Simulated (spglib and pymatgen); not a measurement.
**ScPt3 structure problem**

Space group Pm-3m (No. 221); a = 3.9842 Å, b = 3.9842 Å, c = 3.9842 Å, α = 90.00°, β = 90.00°, γ = 90.00°

```csv
atom,site,symmetry,x,y,z
Sc,1a,m-3m,0.0000,0.0000,0.0000
Pt,3c,4/mm.m,0.0000,0.5000,0.5000
```

Problem. Compute the powder pattern for Fe Kα radiation (λ = 1.93735 Å).

Solution. Simulated powder pattern, Fe Kα, λ = 1.93735 Å (kinematic, ideal powder, no thermal factors, no anomalous dispersion; the 30 strongest lines at most, above 1 %, up to 2θ = 90°):

| 2θ (°) | I/Imax (%) | hkl |
|---|---|---|
| 28.14 | 18 | (100) |
| 40.22 | 15 | (110) |
| 49.81 | 100 | (111) |
| 58.19 | 48 | (200) |
| 65.86 | 8.1 | (210) |
| 73.10 | 6.2 | (211) |
| 86.89 | 35 | (220) |

Coordinates from mp-481 of the Materials Project (computed, not measured). (spglib and pymatgen; tolerance 0.01 Å.)
